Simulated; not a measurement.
## Is this LiCaO3 stable against decomposition?

The calculation used an electronic-structure code, DFT PBE, scalar-relativistic, plane waves, PAW. Settings: cutoff 420 eV, Γ-centred meshes spaced at most about 0.3 Å⁻¹, and about 0.25 Å⁻¹ or finer for metals (2π included), Gaussian smearing. Spin is collinear in cells that carry moments; the others ran without spin or lost their moments.

Formation energies are uncorrected and refer to the elements' standard structures at the same level (O₂ as a molecule).

Temperature and zero-point effects are left out. The magnetic state reached may not be the lowest.

The competitors are the elements and 8 reference phases of this chemical system (from databases or known types: CaO, Li2Ca, Li2O, Li3Ca, LiCa3, LiO, LiO2, LiO8), relaxed at the same level; some compounds that the Crystallography Open Database lists (CaO2, LiO3) aren't among them, so the margin is a lower bound.

The candidate was reached from: perovskite family, AX3 layers stacked AB.

```cif
data_structure
_symmetry_space_group_name_H-M 'P 1'
_symmetry_Int_Tables_number 1
_cell_length_a 5.1113
_cell_length_b 5.1113
_cell_length_c 4.6287
_cell_angle_alpha 90.000
_cell_angle_beta 90.000
_cell_angle_gamma 120.000
_cell_volume 104.73
loop_
_atom_site_label
_atom_site_type_symbol
_atom_site_fract_x
_atom_site_fract_y
_atom_site_fract_z
_atom_site_occupancy
Li1 Li 0.00000 0.00000 0.00000 1
Li2 Li 0.00000 0.00000 0.50000 1
Ca1 Ca 0.33333 0.66667 0.75000 1
Ca2 Ca 0.66667 0.33333 0.25000 1
O1 O 0.81529 0.63059 0.75000 1
O2 O 0.36941 0.18471 0.75000 1
O3 O 0.81529 0.18471 0.75000 1
O4 O 0.18471 0.36941 0.25000 1
O5 O 0.63059 0.81529 0.25000 1
O6 O 0.18471 0.81529 0.25000 1
```

Question: Is it stable, and against what?

Answer: Not stable. Its formation energy is -1.227 eV/atom. The lowest competing mixture at this composition is this:

| phase | space group | source | share of atoms | ΔE_f (eV/atom) |
| --- | --- | --- | --- | --- |
| O₂ gas | - | element | 0.2000 | 0.000 |
| CaO | Fm-3m (No. 225) | Materials Project | 0.4000 | -2.947 |
| LiO | P6_3/mmc (No. 194) | COD | 0.4000 | -1.409 |

The mixture lies at -1.742 eV/atom, and the candidate lies at least 0.51 eV/atom above it. The candidate matches no cell in the subsets of the Crystallography Open Database and the Materials Project at hand. Such a cell could exist only far from equilibrium. It has the hexagonal perovskite (2H) type. It carries parallel moments up to 0.9 μB.
